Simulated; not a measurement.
Sb:
```
Sb
1.0
    0.00000     3.43710     3.43710
    3.43710     0.00000     3.43710
    3.43710     3.43710     0.00000
Sb
2
Direct
  0.00000   0.00000   0.00000
  0.25000   0.25000   0.25000
```

Relaxed with PBEsol. Special points in fractions of this cell's reciprocal vectors: Γ (0.000, 0.000, 0.000); X (0.500, 0.000, 0.500); U (0.625, 0.250, 0.625); K (0.375, 0.375, 0.750); L (0.500, 0.500, 0.500); W (0.500, 0.250, 0.750).

Task: List the band energies nearest the Fermi level at these points for PBEsol in a plane-wave PAW code.

Result: In eV from the Fermi level; about four levels below and three above (degenerate sets whole), none deeper than 8.9 eV; points with the same levels are listed once.

| k | below | above |
|---|---|---|
| Γ | -5.09 -1.71 -1.71 -1.71 | 0.61 0.61 0.61 |
| X | -3.42 -3.42 -0.43 -0.43 | 4.48 4.48 6.37 6.37 |
| U | -3.96 -3.18 -0.39 | 1.30 3.29 3.51 |
| L | -8.04 -2.53 -2.53 -2.17 | 1.68 1.68 4.28 |
| W | -3.74 -3.74 | 0.96 0.96 2.67 2.67 |

Space group Fd-3m (diamond). The start of the workflow was typed in or built on a structure type; neither database checked (COD, Materials Project) lists it. It is not the phase usual at ambient conditions (space group No. 166). The cell was relaxed with PBEsol under the symmetry of its start. At this level the phase is mechanically unstable. Spin–orbit coupling is left out wherever it is not named.

Potentials: the earlier of the program's two PAW sets. The files were generated under PBE; for other functionals the program regenerates the frozen cores, and for LDA and PBEsol the local potential too.
